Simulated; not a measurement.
An input:

Input:
```yaml
crystal:
  lattice:
    - [3.8550481583, 0.0, 0.0]
    - [0.0, 3.8550481583, 0.0]
    - [0.0, 0.0, 3.8550481583]
  atoms:
    - { symbol: Ta, position: [0.5, 0.5, 0.5] }
    - { symbol: Ru, position: [0.5, 0.0, 0.0] }
    - { symbol: Ru, position: [0.0, 0.5, 0.0] }
    - { symbol: Ru, position: [0.0, 0.0, 0.5] }
kpoints:
  mp_grid: { grid: [11, 11, 11] }
basis: { xc_grid: 2 }
hamiltonian:
  xc: pbesol
  pseudopotentials: { kind: paw }
scf:
  occupations: { method: gaussian, width: 0.1 }
relax:
  f_tol: 0.002
  max_steps: 60
  cell: { stress_tol: 0.015 }
output: { eigenvalues: true }
```

**Question.** How many symmetry operations and irreducible k-points will the run report?

**Answer.** 48 operations, 56 of 1331 k-points.

**Question.** With a cutoff of 420 eV, how many plane waves at Γ?

**Answer.** 1141.

It took about 20 core-seconds (a rough figure) on shared server cores.

Space group Pm-3m (Cu3Au type). The first step of the workflow began from a Materials Project structure, measured or hypothetical; the Crystallography Open Database copy checked does not list it. Whether it is the stable phase at ambient conditions was not checked. The PBEsol relaxation kept the symmetry of its start; whether a distortion lowers the energy is not shown. The run is not spin-polarised. Spin–orbit coupling is left out wherever it is not named.

Potentials: the later of the program's two PAW sets.

The program is a plane-wave DFT code.
